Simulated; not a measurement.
A trial cell of ZrN was relaxed with PBEsol (plane waves to 420 eV, PAW, scalar-relativistic).

Before: P2₁3 (No. 198), cP8; a = 4.6779 Å, b = 4.6779 Å, c = 4.6779 Å, α = 90.00°, β = 90.00°, γ = 90.00°.

After relaxation:

Simulated powder pattern, neutron, λ = 1.5401 Å (kinematic, ideal powder, no thermal factors, coherent scattering alone; the 24 strongest lines at most, above 1 %, up to 2θ = 90°):

| 2θ (°) | I/Imax (%) |
|---|---|
| 34.07 | 2.9 |
| 39.54 | 93 |
| 57.16 | 100 |
| 68.24 | 2.7 |
| 71.73 | 48 |
| 85.15 | 30 |

Q: Identify the relaxed structure from its pattern: crystal system, space group and cell.

A: Cubic, Fm-3m (No. 225), cF8, rock salt type; a = b = c = 4.553 Å, α = β = γ = 90.00°. Sites: Zr 4a (0.000, 0.000, 0.000); N 4b (0.500, 0.500, 0.500).

Q: Index the strongest lines.

A: 34.07° (111), 39.54° (200), 57.16° (220), 71.73° (222), 85.15° (400).

No spin polarisation in the result. The relaxed primitive cell holds an odd number of electrons. A magnetic state may lie lower.

The run could not lose the symmetry of its start; a randomly shaken copy of 4 atoms returns to this structure.
